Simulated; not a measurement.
The relaxed structure here is a generated cell of AlRu: the first start was made by a random draw of sites in a space group, and the end was not matched to a known phase here, so it may be hypothetical.

One stationary structure of AlRu. Space group P6₃/mmc (No. 194), with the site pattern of NiAs but a much longer c axis relative to a, so it is not a true NiAs-type structure. These are PBEsol (plane waves to 420 eV, PAW, scalar-relativistic) values and carry that method's errors.

```cif
data_Al2Ru2
_chemical_formula_sum 'Al2 Ru2'
_space_group_name_H-M_alt 'P63/mmc'
_space_group_IT_number 194
_space_group_name_Hall '-P 6c 2c'
_cell_length_a 2.83632
_cell_length_b 2.83632
_cell_length_c 7.90067
_cell_angle_alpha 90.000
_cell_angle_beta 90.000
_cell_angle_gamma 120.000
loop_
_atom_site_label
_atom_site_type_symbol
_atom_site_symmetry_multiplicity
_atom_site_Wyckoff_symbol
_atom_site_fract_x
_atom_site_fract_y
_atom_site_fract_z
_atom_site_occupancy
Al1 Al 2 a 0.00000 0.00000 0.00000 1
Ru1 Ru 2 d 0.66667 0.33333 0.25000 1
```

```json
{
 "volume_per_atom": "13.76 Å³",
 "band_gap": "zero (metallic)",
 "Density of states at the Fermi level": "about 0.86 states/eV/atom (0.05 eV Fermi–Dirac broadening, 19×19×6 k-mesh)",
 "shortest_distances": "Al–Ru 2.57 Å; Ru–Ru 2.84 Å; Al–Al 2.84 Å",
 "k-mesh": "19×19×6"
}
```

The run was done without spin polarisation, so magnetic states were not tried.

The run could not lose the symmetry of its start, so the end can be a saddle point.

All atoms sit on sites fixed by symmetry, so only the cell could relax.
